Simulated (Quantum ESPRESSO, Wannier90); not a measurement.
Wannier functions of WS$_{2}$ monolayer

```
begin unit_cell_cart
ang
    3.1842198219    0.0000000000    0.0000000000
   -1.5921099110    2.7576152570    0.0000000000
    0.0000000000    0.0000000000   17.1199785120
end unit_cell_cart
begin atoms_frac
W   -0.3333333333  0.3333333333  0.0000000000
S    0.3333333333 -0.3333333333 -0.0911209821
S    0.3333333333 -0.3333333333  0.0911209821
end atoms_frac
```

Materials Project entry mp-224; symmetrised, unrelaxed at this level. Computed values, not measurements, from PBEsol: Quantum ESPRESSO (norm-conserving PseudoDojo potentials, cutoff 60 Ry, no spin polarisation, no spin-orbit coupling) on a Γ-centred 12×12×1 mesh, then Wannier90. Density: 12×12×1 mesh, cold smearing 0.01 Ry. The layer is cut from the bulk entry, unrelaxed, and repeats every 17.1 Å along c. Spin-orbit coupling is left out although heavy elements are present.

A tight-binding model is made by disentanglement and projection with no localisation steps (num_iter = 0), so the 11 orbitals stay atom-like: hydrogen-like W: d; S: p, axes along x, y, z; frozen window up to 3.27 eV relative to the valence-band maximum. It follows pw.x to 1.2 meV rms for states up to 2.8 eV relative to the valence-band maximum. Matrix elements depend on this choice of orbitals and windows.

Question: What are the on-site energies relative to the valence-band maximum, and how fast do the hoppings decay?

Answer: 
| atom | orbitals | energy (eV) |
|---|---|---|
| W1 | dz2 | -0.14 |
| W1 | dxz dyz | 1.10 |
| W1 | dx2-y2 dxy | 0.01 |
| S2 | pz | -2.00 |
| S2 | px py | -1.77 |
| S3 | pz | -2.00 |
| S3 | px py | -1.77 |

```
distance of the centres (Å)  largest modulus (eV)
---------------------------  --------------------
2–3                                           1.7
3–4                                           1.1
4–5                                          0.16
5–6                                         0.091
6–7                                         0.071
7–8                                         0.021
8–9                                         0.018
9–10                                        0.020
10–11                                      0.0071
11–12                                      0.0058
12–13                                      0.0045
```
